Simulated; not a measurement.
## A decomposition energy, worked out: Cd3Te

Computed with DFT PBE, scalar-relativistic, plane waves, PAW. Settings: cutoff 420 eV, Γ-centred meshes spaced at most about 0.3 Å⁻¹, and about 0.25 Å⁻¹ or finer for metals (2π included), Gaussian smearing. No spin polarisation.

Formation energies are uncorrected and refer to the elements' standard structures at the same level.

All energies are static (0 K, no zero-point motion). Spin–orbit coupling, which can matter for Te, is left out. The reference form of Te is held partly by dispersion forces, which this level lacks.

A trial structure of Cd3Te (reached from: Cr3Si type (Pm-3n); relaxed: space group Pm-3n (No. 223), a = 5.999 Å) has a formation energy of 0.104 eV/atom. At its composition the lowest mixture among the elements and 2 reference phases computed alike (others may be missing) consists of these:

| phase | source | ΔE_f (eV/atom) |
| --- | --- | --- |
| Cd (solid) | element | -0.006 |
| CdTe (F-43m) | COD | -0.464 |

The lowest database cell of Cd (-0.006) lies slightly below the reference, hence the non-zero entry.

Task: Write the balanced decomposition and find its energy per atom, per formula unit and per mole of formula units.

Result: Balancing Cd and Te gives Cd3Te → 2 Cd + CdTe. The left side holds 4 atoms, and the products take 2/4 (Cd) and 2/4 (CdTe) of them. The mixture therefore lies at 2/4 × (-0.006) + 2/4 × (-0.464) = -0.235 eV/atom. The reaction energy is -0.235 − (0.104) = -0.339 eV/atom. Times 4 atoms that is -1.356 eV per Cd3Te, and times 96.485 it is -131 kJ per mole of Cd3Te. Decomposition is downhill, so the trial structure is unstable against this mixture.
